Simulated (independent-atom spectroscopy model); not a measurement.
## X-ray reflectivity of CaF₂ / La₂O₃ / VO₂ / ZrN / SrTiO₃

Calculated: specular X-ray reflectivity by Parratt recursion with Névot-Croce roughness and Henke factors; no beam divergence or background; θ is the grazing angle of incidence, not 2θ. Photon energy 8047.8 eV; layers from the top.

```
 layer  density (g/cm³)  thickness (nm)  roughness of its top (nm)
  CaF₂              2.9              36                       0.91
 La₂O₃             6.36            29.2                       0.18
   VO₂             4.49            3.03                       0.94
   ZrN             6.71             5.9                       0.32
SrTiO₃             5.12       substrate                       0.98
```

```
θ (°)  log₁₀ R
 0.06    -0.01
 0.07    -0.01
 0.08    -0.01
 0.09    -0.01
  0.1    -0.01
 0.11    -0.02
 0.12    -0.02
 0.13    -0.02
 0.14    -0.02
 0.15    -0.03
 0.16    -0.03
 0.17    -0.03
 0.18    -0.04
 0.19    -0.04
  0.2    -0.05
 0.21    -0.05
 0.22    -0.07
 0.23    -0.08
 0.24    -0.12
 0.25    -0.22
 0.26    -0.68
 0.27    -0.99
 0.28    -0.36
 0.29    -0.32
  0.3    -0.43
 0.31    -0.77
 0.32    -1.17
 0.33    -0.90
 0.34    -0.73
 0.35    -0.73
 0.36    -0.85
 0.37    -1.11
 0.38    -1.55
 0.39    -2.14
  0.4    -2.80
 0.41    -2.08
 0.42    -1.55
 0.43    -1.35
 0.44    -1.36
 0.45    -1.57
 0.46    -1.92
 0.47    -2.14
 0.48    -2.11
 0.49    -2.25
  0.5    -2.64
 0.51    -2.43
 0.52    -1.99
 0.53    -1.80
 0.54    -1.82
 0.55    -2.02
 0.56    -2.41
 0.57    -2.67
 0.58    -2.50
 0.59    -2.44
  0.6    -2.62
 0.61    -2.96
 0.62    -2.78
 0.63    -2.41
 0.64    -2.24
 0.65    -2.24
```

The reflectivity stays below one half from 0.26° on. Away from its ends the grid shows 7 minima deeper than 0.02 in log₁₀ R, and log₁₀ R is -2.2 at 0.65°.
